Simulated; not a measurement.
In$_{2}$HgTe$_{4}$ in space group I-4 (No. 82; In on 2d, In on 2b, Hg on 2a, Te on 8g) under volume change, plane-wave PAW PBEsol, shape and atoms relaxed at each volume.

```json
[
 {"V (Å³/atom)": "32.337", "E − E(relaxed) (meV/atom)": "…", "P (GPa)": "…", "gap on the k-mesh (eV)": "…"},
 {"V (Å³/atom)": "33.369", "E − E(relaxed) (meV/atom)": "2.8", "P (GPa)": "0.89", "gap on the k-mesh (eV)": "0.49"},
 {"V (Å³/atom)": "34.401", "E − E(relaxed) (meV/atom)": "0.0", "P (GPa)": "0.00", "gap on the k-mesh (eV)": "0.50"},
 {"V (Å³/atom)": "35.433", "E − E(relaxed) (meV/atom)": "2.4", "P (GPa)": "-0.71", "gap on the k-mesh (eV)": "0.50"},
 {"V (Å³/atom)": "36.465", "E − E(relaxed) (meV/atom)": "…", "P (GPa)": "…", "gap on the k-mesh (eV)": "…"}
]
```

Problem. Some entries are withheld; supply them.

Solution. 
- 32.337, E − E(relaxed) (meV/atom): 11.9
- 32.337, P (GPa): 2.00
- 32.337, gap on the k-mesh (eV): 0.48
- 36.465, E − E(relaxed) (meV/atom): 8.8
- 36.465, P (GPa): -1.28
- 36.465, gap on the k-mesh (eV): 0.50

Problem. What does a third-order Birch–Murnaghan fit give for V₀, B₀ and B′?

Solution. V₀ = 34.40 Å³/atom, B₀ = 26.5 GPa, B′ = 6.4.

Problem. How does the gap respond to pressure near equilibrium?

Solution. dE_g/d ln V ≈ 0.2 eV, so dE_g/dP = −(dE_g/d ln V)/B₀ ≈ -6.7 meV/GPa (for the gap sampled on this mesh).

The workflow started from a Materials Project entry (that database holds measured and hypothetical structures alike); the Crystallography Open Database files this formula in space group No. 82, but the cells were not matched. Whether it is the stable phase at ambient conditions was not checked. The cell was relaxed with PBEsol under the symmetry of its start; whether a distortion lowers the energy is not shown. Scalar-relativistic: spin–orbit coupling is off unless named, which matters more the heavier the elements.

Potentials: the later of the program's two PAW sets.
